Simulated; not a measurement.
In3Ru:
```xyz
16
Lattice="7.0220 0.0000 0.0000 0.0000 7.0220 0.0000 0.0000 0.0000 7.2982" Properties=species:S:1:pos:R:3 pbc="T T T"
In     1.0898     1.0898     1.9238
In     5.9322     5.9322     5.3744
In     2.4212     4.6008     5.5729
In     4.6008     2.4212     1.7253
In     5.9322     5.9322     1.9238
In     1.0898     1.0898     5.3744
In     4.6008     2.4212     5.5729
In     2.4212     4.6008     1.7253
In     3.5110     0.0000     0.0000
In     3.5110     0.0000     3.6491
In     0.0000     3.5110     3.6491
In     0.0000     3.5110     0.0000
Ru     4.6064     4.6064     0.0000
Ru     2.4156     2.4156     0.0000
Ru     5.9266     1.0954     3.6491
Ru     1.0954     5.9266     3.6491
```

Relaxed with r²SCAN. Special points in fractions of this cell's reciprocal vectors: Γ (0.000, 0.000, 0.000); X (0.000, 0.500, 0.000); M (0.500, 0.500, 0.000); Z (0.000, 0.000, 0.500); R (0.000, 0.500, 0.500); A (0.500, 0.500, 0.500).

List the band energies nearest the valence-band maximum at these points for the unnamed program at the r²SCAN with spin–orbit coupling level (PAW).

In eV from the valence-band maximum; about four levels below and three above (degenerate sets whole), none deeper than 8.9 eV; points with the same levels are listed once.

```csv
k,below,above
Γ,-0.53 -0.53 -0.48 -0.48,0.62 0.62 0.70 0.70
X,-0.52 -0.52 -0.52 -0.52,0.65 0.65 0.65 0.65
M,-0.28 -0.28 -0.28 -0.28,0.51 0.51 0.51 0.51
Z,-0.70 -0.70 -0.70 -0.70,0.46 0.46 0.46 0.46
R,-0.28 -0.28 -0.26 -0.26,0.68 0.68 0.76 0.76
A,-0.08 -0.08 -0.08 -0.08,0.86 0.86 0.86 0.86
```

Space group P4_2/mnm. The workflow started from a Materials Project entry (that database holds measured and hypothetical structures alike); the Crystallography Open Database copy checked does not list it. Its standing as an ambient phase is unchecked. The r²SCAN relaxation kept the symmetry of its start; its stability against distortions is not shown here. No spin polarisation was allowed.

Potentials: the later of the program's two PAW sets.
